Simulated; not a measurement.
YP (rock salt), relaxed with PBE (plane waves, PAW): a = 5.6703 Å, b = 5.6703 Å, c = 5.6703 Å, α = 90.00°, β = 90.00°, γ = 90.00°.

| Item | Result |
|---|---|
| ΔH_f (eV/atom) | -1.67 |

Task: The same phase is relaxed and computed with r²SCAN in the same code. What are the cell and these values now?

Result: a = b = c = 5.6830 Å, α = β = γ = 90.00°.

- ΔH_f (eV/atom): -1.89

Standing as an ambient phase not checked: YP, rock salt. All cells were relaxed under the symmetry of their starts (and spin orders); stability against distortions was not tested throughout. Rows with no word on spin ran without spin polarisation. Spin–orbit coupling is left out wherever it is not named.

Potentials: the later of the program's two PAW sets.

The program is a plane-wave DFT code.

Formation energies count from the lowest solids of the elements computed at the same level, not from gases.
